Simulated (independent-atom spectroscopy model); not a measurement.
# X-ray reflectivity of Zr / SiC

Calculated: specular X-ray reflectivity by Parratt recursion with Névot-Croce roughness and Henke factors; no beam divergence or background; θ is the grazing angle of incidence, not 2θ. Photon energy 8047.8 eV; layers from the top.

| layer | density (g/cm³) | thickness (nm) | roughness of its top (nm) |
| --- | --- | --- | --- |
| Zr | 6 | 7.53 | 0.3 |
| SiC | 3.21 | substrate | 0.87 |

(θ (°), log₁₀ R): (0.100, -0.02), (0.150, -0.03), (0.200, -0.04), (0.250, -0.07), (0.300, -0.36), (0.350, -0.60), (0.400, -0.86), (0.450, -1.15), (0.500, -1.48), (0.550, -1.84), (0.600, -2.23), (0.650, -2.56), (0.700, -2.72), (0.750, -2.72), (0.800, -2.69), (0.850, -2.71), (0.900, -2.77), (0.950, -2.87), (1.000, -3.00), (1.050, -3.17), (1.100, -3.35), (1.150, -3.52), (1.200, -3.65), (1.250, -3.72), (1.300, -3.75), (1.350, -3.76), (1.400, -3.79), (1.450, -3.84), (1.500, -3.90), (1.550, -3.98), (1.600, -4.08), (1.650, -4.18), (1.700, -4.27), (1.750, -4.35), (1.800, -4.42), (1.850, -4.47), (1.900, -4.51), (1.950, -4.56), (2.000, -4.61), (2.050, -4.66), (2.100, -4.72), (2.150, -4.79), (2.200, -4.85), (2.250, -4.92), (2.300, -4.98), (2.350, -5.03), (2.400, -5.09), (2.450, -5.14), (2.500, -5.19), (2.550, -5.25)

The reflectivity stays below one half from 0.3° on. Away from its ends the grid shows 1 minimum deeper than 0.02 in log₁₀ R, and log₁₀ R is -5.2 at 2.55°.
